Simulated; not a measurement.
The cell whose phonons are given is a generated cell of Be: the first start was made by placing the elements on the sites of a structure type, and the end was not matched to a known phase here, so it may be hypothetical. Known forms of Be include space group No. 194.

Phonons of a relaxed structure of Be by density-functional perturbation theory (low response-accuracy setting, no LO–TO term) at Γ and zone-boundary points with q components 0 or ½ of the primitive reciprocal vectors. These are r2SCAN (plane waves to 500 eV, PAW, scalar-relativistic) values and carry that method's errors. Γ-centred k-mesh 20×20×20, Fermi–Dirac smearing 0.05 eV. The values are rounded to 5 cm⁻¹; in metals and narrow-gap cells they move by 10 % and more with mesh and smearing.

```yaml
crystal:
  lattice:
    - [0.00000, 1.57986, 1.57986]
    - [1.57986, 0.00000, 1.57986]
    - [1.57986, 1.57986, 0.00000]
  atoms:
    - { symbol: Be, position: [0.00000, 0.00000, 0.00000] }
```

Space group Fm-3m (No. 225), fcc (Cu type).

```csv
q,wavenumbers (cm⁻¹; i marks imaginary)
Γ,0 (×3)
"L (½, 0, 0)","455 (×2), 645"
"X (½, ½, 0)","595 (×2), 620"
```

No instability shows at these points (nothing beyond 15i cm⁻¹, the threshold used here). Other wavevectors were not sampled, so this does not prove stability.

No spin polarisation in the result.
